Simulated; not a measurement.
Cu$_{3}$Au (Cu3Au type)

```
Cu3Au
1.0
    3.73477     0.00000     0.00000
    0.00000     3.73477     0.00000
    0.00000     0.00000     3.73477
Cu Au
3 1
Direct
  0.00000   0.50000   0.50000
  0.50000   0.50000   0.00000
  0.50000   0.00000   0.50000
  0.00000   0.00000   0.00000
```

Two coordinates are scanned: the volume, and the ratio of the stretch along z (the conventional c axis) to the stretch across it. Atoms keep their fractional coordinates.

Method: r2SCAN (plane waves to 500 eV, PAW, scalar-relativistic). k mesh 13×13×13 (Γ-centred), Fermi-Dirac smearing 0.05 eV. Stress and pressure are positive under compression. With partly filled bands, the response to shear is sensitive to the k mesh, so small differences along c/a are uncertain. Cu3Au is run without spin polarisation. Cu3Au was relaxed with its symmetry unable to fall. Spin-orbit coupling is left out, though Au is heavy.

At one point of the scan the stress tensor (GPa) is:

```
    1.7      0.0      0.0
    0.0      1.7      0.0
    0.0      0.0     -2.8
```

### Question
Which point is it?
A. V/V₀ = 0.920, (c/a)/(c/a)₀ = 1.120
B. V/V₀ = 0.960, (c/a)/(c/a)₀ = 1.120
C. V/V₀ = 1.040, (c/a)/(c/a)₀ = 1.060
D. V/V₀ = 1.000, (c/a)/(c/a)₀ = 1.060

### Answer
D, V/V₀ = 1.000, (c/a)/(c/a)₀ = 1.060

(A scan under strain: stresses follow from slopes of the energy per volume, elastic moduli from its curvatures.)
